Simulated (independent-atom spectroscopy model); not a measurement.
Simulated ion backscattering from a thin film (Rutherford cross sections with L'Ecuyer screening, mean atomic weights, no energy loss or resonances); ideal resolution, and atoms about as light as the ion give no peak. Conditions: 2.3 MeV ⁴He ions, scattering angle 150°.

Q: Which composition gives this spectrum?

```
energy (keV)  relative intensity
        1999                68.2
        2028                80.6
        2132               100.0
```

In this model the signal per atom, relative to the largest, is 0.341 for the peak at 1999, 0.403 for the peak at 2028, 1.00 for the peak at 2132.

A. Sn₂Pd₃Au₃
B. Sn₂Pd₃Au
C. Sn₂PdAu
D. Sn₂Pd₂Au

A: D. Assignments: 1999 Pd, 2028 Sn, 2132 Au. Intensity over signal per atom gives Pd 68.2/0.341 ≈ 200, Sn 80.6/0.403 ≈ 200, Au 100.0/1.00 ≈ 100, in the ratio 2 : 2 : 1.
